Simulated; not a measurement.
Here is the system:

VPO4:
```yaml
crystal:
  lattice:
    - [3.90553, 2.62763, 0.00000]
    - [-3.90553, 2.62763, 0.00000]
    - [0.00000, 0.00000, 6.25671]
  atoms:
    - { symbol: V, position: [0.50000, 0.50000, 0.50000] }
    - { symbol: V, position: [0.50000, 0.50000, 0.00000] }
    - { symbol: P, position: [0.14964, 0.85036, 0.75000] }
    - { symbol: P, position: [0.85036, 0.14964, 0.25000] }
    - { symbol: O, position: [0.27697, 0.20859, 0.75000] }
    - { symbol: O, position: [0.72303, 0.79141, 0.25000] }
    - { symbol: O, position: [0.20859, 0.27697, 0.25000] }
    - { symbol: O, position: [0.79141, 0.72303, 0.75000] }
    - { symbol: O, position: [0.25657, 0.74343, 0.54713] }
    - { symbol: O, position: [0.74343, 0.25657, 0.45287] }
    - { symbol: O, position: [0.74343, 0.25657, 0.04713] }
    - { symbol: O, position: [0.25657, 0.74343, 0.95287] }
```
The run is spin-polarised; directions of the spins, atom by atom: ↑ ↓ 0 0 0 0 0 0 0 0 0 0.

This is the r²SCAN-relaxed structure.

**Question.** All from r²SCAN in a plane-wave PAW code, unless another level is named. Estimate the band gap.

**Answer.** 1.01 eV (indirect).

**Question.** And the smallest direct gap on the standard path?

**Answer.** 1.06 eV.

**Question.** Give the formation energy from the elements (no fitted shifts).

**Answer.** -243 kJ/mol of atoms.

Space group Cmcm. The workflow started from a Materials Project entry (that database holds measured and hypothetical structures alike); the Crystallography Open Database files this formula in space group No. 63, but the cells were not matched. Its standing as an ambient phase is unchecked. The r²SCAN relaxation kept the symmetry of its start, as lowered by the spin order; whether a distortion lowers the energy is not shown. The final state is antiferromagnetic, chosen from 2 collinear starts compared on coarse meshes (ties went to the first, and starts can fall back to one state), not a proven ground state. Other orbital occupations within this spin state were not tried. No Hubbard U is applied. The references are the lowest solids computed at this level, not always the standard phases (solids in place of the gases).

Potentials: the later of the program's two PAW sets.
